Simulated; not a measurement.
YN:
```xyz
2
Lattice="0.0000 2.4530 2.4530 2.4530 0.0000 2.4530 2.4530 2.4530 0.0000" Properties=species:S:1:pos:R:3 pbc="T T T"
Y      2.4530     2.4530     2.4530
N      0.0000     0.0000     0.0000
```

Relaxed with PBE. Special points in fractions of this cell's reciprocal vectors: Γ (0.000, 0.000, 0.000); X (0.500, 0.000, 0.500); U (0.625, 0.250, 0.625); K (0.375, 0.375, 0.750); L (0.500, 0.500, 0.500); W (0.500, 0.250, 0.750).

Problem. List the band energies nearest the valence-band maximum at these points for DFT-PBE with spin–orbit coupling with PAW potentials.

Solution. In eV from the valence-band maximum; about four levels below and three above (degenerate sets whole), none deeper than 8.9 eV; points with the same levels are listed once.

```tsv
k	below	above
Γ	0.00 0.00 0.00 0.00	3.09 3.09 3.09 3.09
X	-0.46 -0.46 -0.37 -0.37	0.19 0.19 6.77 6.77
U	-1.62 -1.62 -1.31 -1.31	2.43 2.43 6.19 6.19
L	-2.24 -2.24 -2.24 -2.24	5.62 5.62 6.27 6.27
W	-1.63 -1.63 -1.50 -1.50	3.94 3.94 3.97 3.97
```

Space group Fm-3m (rock salt). The cell was relaxed with PBE under the symmetry of its start. The run is not spin-polarised.

Potentials: the later of the program's two PAW sets.
